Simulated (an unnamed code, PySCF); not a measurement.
A molecule has these computed properties:

| Quantity | Result |
|---|---|
| atomisation energy (CCSD(T)/CBS(cc-pV(Q+d)Z,cc-pV(5+d)Z) + [CCSDT(Q) - CCSD(T)]/cc-pV(T+d)Z + core + X2C, the unnamed code; electronic, to ground-state atoms. No spin-orbit coupling) | 242.9 kcal/mol |
| dipole moment (CAM-B3LYP/def2-TZVPD, PySCF; gas phase, geometry B3LYP-D3(BJ)/def2-TZVP) | 1.29 D |
| mean static polarisability (B3LYP/def2-TZVPD, PySCF; gas phase, geometry B3LYP-D3(BJ)/def2-TZVP) | 46.1 bohr³ |
| mean static polarisability (CAM-B3LYP/def2-TZVPD, PySCF; gas phase, geometry B3LYP-D3(BJ)/def2-TZVP) | 45.3 bohr³ |
| mean static polarisability (M06-2X/def2-TZVPD, PySCF; gas phase, geometry B3LYP-D3(BJ)/def2-TZVP) | 44.8 bohr³ |
| dipole moment (M06-2X/def2-TZVPD, PySCF; gas phase, geometry B3LYP-D3(BJ)/def2-TZVP) | 1.40 D |
| dipole moment (PBE/def2-TZVPD, PySCF; gas phase, geometry B3LYP-D3(BJ)/def2-TZVP) | 1.08 D |
| dipole moment (B3LYP/def2-TZVPD, PySCF; gas phase, geometry B3LYP-D3(BJ)/def2-TZVP) | 1.20 D |
| mean static polarisability (PBE/def2-TZVPD, PySCF; gas phase, geometry B3LYP-D3(BJ)/def2-TZVP) | 47.3 bohr³ |

Problem. Which substance is it?
A. H2ClSi (SMILES [SiH2]Cl, multiplicity 2)
B. H2OSi (SMILES O=[SiH2])
C. ClFMg (SMILES [F][Mg][Cl])
D. HClGe (SMILES [Cl][GeH])

Solution. A, H2ClSi (SMILES [SiH2]Cl, multiplicity 2). The others differ: HClGe (SMILES [Cl][GeH]) has dipole moment 1.75 D (B3LYP/def2-TZVPD, PySCF; gas phase, geometry ωB97X-D3(BJ)/def2-TZVP) and dipole moment 1.85 D (CAM-B3LYP/def2-TZVPD, PySCF; gas phase, geometry ωB97X-D3(BJ)/def2-TZVP); H2OSi (SMILES O=[SiH2]) has dipole moment 3.76 D (B3LYP/def2-TZVPD, PySCF; gas phase, geometry ωB97X-D3(BJ)/def2-TZVP) and dipole moment 3.94 D (CAM-B3LYP/def2-TZVPD, PySCF); ClFMg (SMILES [F][Mg][Cl]) has dipole moment 0.07 D (PBE/def2-TZVPD, PySCF) and mean static polarisability 36.6 bohr³ (PBE/def2-TZVPD, PySCF).

The unnamed code is a first-principles code.
